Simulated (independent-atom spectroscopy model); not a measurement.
# X-ray reflectivity of CaF₂ / WO₃ / Al / MgF₂ / Si

Calculated: specular X-ray reflectivity by Parratt recursion with Névot-Croce roughness and Henke factors; no beam divergence or background; θ is the grazing angle of incidence, not 2θ. Photon energy 6930.3 eV; layers from the top.

| layer | density (g/cm³) | thickness (nm) | roughness of its top (nm) |
| --- | --- | --- | --- |
| CaF₂ | 3.02 | 3.27 | 0.55 |
| WO₃ | 6.42 | 19.5 | 0.14 |
| Al | 2.55 | 2.06 | 0.16 |
| MgF₂ | 3 | 48 | 0.58 |
| Si | 2.33 | substrate | 0.43 |

```csv
θ (°),log₁₀ R
0.07,-0.01
0.09,-0.01
0.11,-0.02
0.13,-0.02
0.15,-0.02
0.17,-0.03
0.19,-0.03
0.21,-0.04
0.23,-0.04
0.25,-0.05
0.27,-0.06
0.29,-0.07
0.31,-0.09
0.33,-0.12
0.35,-0.15
0.37,-0.22
0.39,-0.35
0.41,-0.56
0.43,-1.03
0.45,-1.55
0.47,-1.73
0.49,-1.44
0.51,-1.32
0.53,-1.46
0.55,-1.60
0.57,-1.80
0.59,-2.36
0.61,-3.58
0.63,-3.58
0.65,-2.89
0.67,-2.39
0.69,-2.30
0.71,-2.44
0.73,-2.55
0.75,-2.59
0.77,-2.79
0.79,-3.13
0.81,-3.38
0.83,-3.25
0.85,-3.02
```

The reflectivity stays below one half from 0.39° on. Away from its ends the grid shows 3 minima deeper than 0.02 in log₁₀ R, and log₁₀ R is -3.0 at 0.85°. Above the critical angle this step would barely resolve the fastest fringes.
